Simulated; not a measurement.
Input:

Input:
```yaml
crystal:
  lattice:
    - [5.5717398528, 0.0, 0.0]
    - [-2.7858699264, 4.8252682558, 0.0]
    - [0.0, 0.0, 4.9722417217]
  atoms:
    - { symbol: Mg, position: [0.665038687, 0.0, 0.5] }
    - { symbol: Mg, position: [0.334961313, 0.334961313, 0.5] }
    - { symbol: Mg, position: [0.0, 0.665038687, 0.5] }
    - { symbol: Mg, position: [0.0, 0.0, 0.0] }
    - { symbol: Sn, position: [0.3333333333, 0.6666666667, 0.0] }
    - { symbol: Sn, position: [0.6666666667, 0.3333333333, 0.0] }
kpoints:
  mp_grid: { grid: [9, 9, 8] }
  band_path:
    path:
      - [[0.0, 0.0, 0.0], [0.5, 0.0, 0.0], [0.3333333333, 0.3333333333, 0.0], [0.0, 0.0, 0.0], [0.0, 0.0, 0.5], [0.5, 0.0, 0.5], [0.3333333333, 0.3333333333, 0.5], [0.0, 0.0, 0.5]]  # Γ-M-K-Γ-A-L-H-A
      - [[0.5, 0.0, 0.5], [0.5, 0.0, 0.0]]  # L-M
      - [[0.3333333333, 0.3333333333, 0.5], [0.3333333333, 0.3333333333, 0.0]]  # H-K
    npoints: 12
basis: { xc_grid: 2 }
hamiltonian:
  xc: lda
  pseudopotentials: { kind: paw }
scf:
  n_extra_bands: 12
  convergence: { dr2_threshold: 0.0000000001 }
  occupations: { method: gaussian, width: 0.1 }
checkpoint: { write: metal.run }
output:
  forces: true
  stress: true
  eigenvalues: true
  cutoff_correction: 700 eV
  dos:
    e_range: [-15.0, 12.0]
    de: 0.05
    nscf_kmesh: { grid: [13, 13, 13] }
    projected: { site_lists: { cell: [Mg, Sn] } }
```

Output (shortened):

```
Pseudopotential: Mg, paw, valence charge 10
Pseudopotential: Sn, paw, valence charge 14
Functional definition: SPW92
Crystal: 6 atoms, lattice volume = 133.679 Å³
Basis set: ecut = 420 eV, 2645 PW (Γ), exchange–correlation on 80×80×72 points (8 copies of the dense FFT grid, shifted against one another)
Bands: 46, of which v1, the nominal top of the filled ones, is band 34 counted from 1 (33 counted from 0)
Symmetry: 12 space group operations
Space group: P-62m (ITA 189), of the structure as read, at distance tolerance 5.1e-5 Å
k-points: 60 of 648 (time reversal used)
SCF iter   1: F=—  HF=-19366.047098 eV  |F-HF|=—  |Δ(HF+E_count)|=         —  Δρ=7.74e-3  dr2=7.16e-2  ethr=1.77e-3  ⟨swp⟩=9.2  Hψ=13271  notcnv=0  defer=78
preconditioner: auto → Kerker (q_TF=auto, 2.438 Å⁻¹)
SCF iter   2: F=—  HF=-19366.020879 eV  |F-HF|=—  |Δ(HF+E_count)|=   2.62e-2  Δρ=3.57e-3  dr2=2.40e-2  ethr=1.05e-4  ⟨swp⟩=2.1  Hψ=5154  notcnv=0  defer=117
SCF iter   3: F=—  HF=-19366.014470 eV  |F-HF|=—  |Δ(HF+E_count)|=   6.41e-3  Δρ=9.01e-4  dr2=2.99e-3  ethr=3.53e-5  ⟨swp⟩=2.1  Hψ=2853  notcnv=0  defer=117
SCF iter   4: F=—  HF=-19366.013720 eV  |F-HF|=—  |Δ(HF+E_count)|=   7.50e-4  Δρ=1.72e-4  dr2=3.78e-5  ethr=4.40e-6  ⟨swp⟩=2.0  Hψ=2921  notcnv=0  defer=117
SCF iter   5: F=—  HF=-19366.013705 eV  |F-HF|=—  |Δ(HF+E_count)|=   1.52e-5  Δρ=3.97e-5  dr2=3.99e-6  ethr=5.56e-8  ⟨swp⟩=3.0  Hψ=4311  notcnv=0  defer=117
SCF iter   6: F=—  HF=-19366.013715 eV  |F-HF|=—  |Δ(HF+E_count)|=   9.81e-6  Δρ=1.75e-5  dr2=5.41e-7  ethr=5.87e-9  ⟨swp⟩=2.0  Hψ=3557  notcnv=0  defer=117
SCF iter   7: F=—  HF=-19366.013715 eV  |F-HF|=—  |Δ(HF+E_count)|=   2.17e-7  Δρ=3.99e-6  dr2=2.78e-8  ethr=7.96e-10  ⟨swp⟩=2.0  Hψ=3553  notcnv=0  defer=117
SCF iter   8: F=—  HF=-19366.013715 eV  |F-HF|=—  |Δ(HF+E_count)|=   8.82e-9  Δρ=4.51e-7  dr2=2.40e-10  ethr=4.09e-11  ⟨swp⟩=2.7  Hψ=4446  notcnv=0  defer=117
SCF iter   9: F=-19366.013715 eV  HF=-19366.013715 eV  |F-HF|=0.00e0  |Δ(HF+E_count)|=  3.64e-11  Δρ=9.47e-8  dr2=1.98e-11  ethr=1.00e-12  ⟨swp⟩=11.4  Hψ=12463  notcnv=0
SCF 1 converged in 9 iterations: F = -19366.013715 eV  dr2 = 1.98e-11
NSCF: frozen V_eff on 111 k-points
NSCF: frozen V_eff on 147 k-points
SCF converged after 9 iterations
Free energy (F): -19366.013715 eV
Harris-Foulkes:  -19366.013715 eV  (|F-HF|=0.00e0)
Internal energy: -19366.003424 eV  (E = F + TS)
E sigma→0 (E₀):  -19366.008569 eV
Entropy (-TS):   -0.010291 eV (-1.715 meV/atom)
Estimated correction to a cutoff of 700 eV: -0.002695 eV
Fermi energy:    8.469594 eV
--- Per-component energies (eV) ---
  E_band       = -1551.893626
  E_kinetic    = 681.275612
  E_local      = -7947.589568  (includes V_loc(G=0)·N_el)
  E_nonlocal   = 330.440880
  E_hartree    = 3278.761555
  E_xc         = -873.983280
  E_vxc        = -347.859702  (∫ρ·V_xc dr)
  E_paw        = -9074.887036  (= ΣΔE_a)
  E_vpaw       = -825.683941  (= ΣTr[D̂ρ^β])
  E_aug_tail   = -0.000001  (compensation charges beyond the density's cutoff)
  E_ewald      = -5761.473300
  E_core_change = 1.451714  (= ΣΔE_core)
  E_smearing   = -0.010291  (= −TS)
  E_closure    = 0.000000  (closes the sum)
  Σ components = -19366.013715   (vs F -19366.013715, Δ=0.00e0)
  [band-id]    e_kinetic+e_local+e_nonlocal+2·e_hartree+e_vxc+e_vpaw+e_augmentation_tail = -1551.893609   (vs E_band -1551.893626, Δ=1.74e-5)
--- Forces (eV/Å), atoms counted from 1 ---
  atom   1  Mg     0.00373587     0.00000000     0.00000000
  atom   2  Mg    -0.00186794    -0.00323536     0.00000000
  atom   3  Mg    -0.00186794     0.00323536     0.00000000
  atom   4  Mg     0.00000000     0.00000000     0.00000000
  atom   5  Sn     0.00000000     0.00000000     0.00000000
  atom   6  Sn     0.00000000     0.00000000     0.00000000
  max |Σ_I F_I| component: 3.09e-17 eV/Å
--- Stress (GPa, compression-positive) ---
       -0.096092       0.000000       0.000000
        0.000000      -0.096092       0.000000
        0.000000       0.000000       0.158074
  P = ⅓ Tr σ = -0.0114 GPa (-0.114 kbar)
--- Band table (eV; the first three rows and the last of 60) ---
  k-point 0: bands = ["-67.1300", "-67.1272", "-67.1272", "-67.1272", "-34.5716", "-34.5616", "-34.5616", "-34.5616", "-34.5587", "-34.5587", "-34.5564", "-34.5539", "-34.5539", "-34.5471", "-34.5423", "-34.5423", "-12.9049", "-12.9049", "-12.8800", …
  k-point 1: bands = ["-67.1300", "-67.1273", "-67.1272", "-67.1272", "-34.5711", "-34.5621", "-34.5621", "-34.5616", "-34.5588", "-34.5588", "-34.5570", "-34.5531", "-34.5531", "-34.5470", "-34.5424", "-34.5424", "-12.9049", "-12.9049", "-12.8795", …
  k-point 2: bands = ["-67.1297", "-67.1276", "-67.1272", "-67.1272", "-34.5698", "-34.5633", "-34.5633", "-34.5616", "-34.5590", "-34.5590", "-34.5586", "-34.5516", "-34.5516", "-34.5467", "-34.5425", "-34.5425", "-12.9049", "-12.9049", "-12.8782", …
  k-point 59: bands = ["-67.1281", "-67.1279", "-67.1279", "-67.1278", "-34.5675", "-34.5655", "-34.5655", "-34.5614", "-34.5614", "-34.5597", "-34.5502", "-34.5502", "-34.5494", "-34.5468", "-34.5461", "-34.5461", "-12.9653", "-12.9037", "-12.9037", …
```

Cost: about 3 core-minutes (a rough figure) on shared cores.

The workflow started from a Materials Project entry (that database holds measured and hypothetical structures alike); the Crystallography Open Database copy checked does not list it. COD files the formula under space group No. 225, 227, so this cell is another polymorph or a model. With Mg and Sn taken as one species the cell has the higher symmetry P6_3/mmc, so it may be an ordered model of a mixed-site phase. Whether it is the stable phase at ambient conditions was not checked. The cell keeps a stress of up to 0.2 GPa. The LDA relaxation kept the symmetry of its start; of distortions, only those at the zone centre were tested. Scalar-relativistic: spin–orbit coupling is off unless named, which matters more the heavier the elements.

Potentials: the later of the program's two PAW sets.

The program is a plane-wave DFT code.
